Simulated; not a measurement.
**Calculated 17O NMR of the central transition for LiVSiO₅**

Cell: a computed structure from the Materials Project (it need not be an observed phase), atoms as given.

Space group Cmme (No. 67); a = 8.9403, b = 8.9623, c = 4.6291 Å.

```
site  Wyckoff  site symmetry       x       y       z
  Li       4f          .2/m.  0.2500  0.7500  0.5000
   V       4g            mm2  0.5000  0.7500  0.1044
  Si       4a            222  0.2500  0.0000  0.0000
  O7      16o              1  0.1479  0.8924  0.7899
  O8       4g            mm2  0.5000  0.7500  0.7517
```

One atom of each set is listed; the run and its k-mesh use a cell of 16 atoms with edges of 6.33, 6.33, 4.63 Å.

Method: Kohn–Sham DFT, r2SCAN, plane waves and PAW, scalar-relativistic, 500 eV cutoff, Γ-centred 4×4×5 k-points, Fermi–Dirac smearing 0.02 eV.

17O has I = 5/2 and Q = -25.58 mb (Pyykkö 2018); at 11.7 T its Larmor frequency is ν₀ = 67.6 MHz. Only the quadrupole interaction is simulated: positions count from each site's isotropic chemical shift, and J coupling is left out, as are shift anisotropy and dipolar coupling, which fast spinning averages.

(1) Give C_Q, η, the quadrupolar product P_Q = |C_Q|(1 + η²/3)^½, the second-order isotropic shift and the breadth of the pattern (fast magic-angle spinning) for each O site.

## Answers

(1) 

| site | first shell | C_Q (MHz) | η | P_Q (MHz) | δ_QIS (ppm) | breadth (kHz) |
| --- | --- | --- | --- | --- | --- | --- |
| O7 | 1 Si at 1.65 Å, 1 V at 1.90 Å, 1 Li at 2.06 Å | -4.28 | 0.54 | 4.48 | -26.4 | 4.14 |
| O8 | 1 V at 1.63 Å; also 2 Li at 2.52 Å | -0.205 | 0.81 | 0.226 | -0.0670 | 0.0103 |

δ_QIS = −(ν_Q²/30ν₀²)[I(I+1) − 3/4](1 + η²/3) × 10⁶ ppm with ν_Q = 3|C_Q|/[2I(2I−1)]; it falls as 1/B₀² in ppm, and the breadth as 1/B₀ in kHz.

At this cell the r2SCAN pressure is -8 GPa, so with r2SCAN the cell would shrink if it were relaxed. The entry's cell may itself be off. The largest force is 1.8 eV/Å, so the atoms aren't at the calculated equilibrium and relaxing them would move these values.

The run behind this (16 atoms in its input) took 24 s (wall time) on one thread of AMD EPYC 9R45 (Zen 5). The command was `dft run input.yaml --threads 1 --pin off --max-ram 2560MiB --backend cpu --events-out ev --progress --plain --runs-dir out`. The host was shared, so the time is rough. The program was a development build.
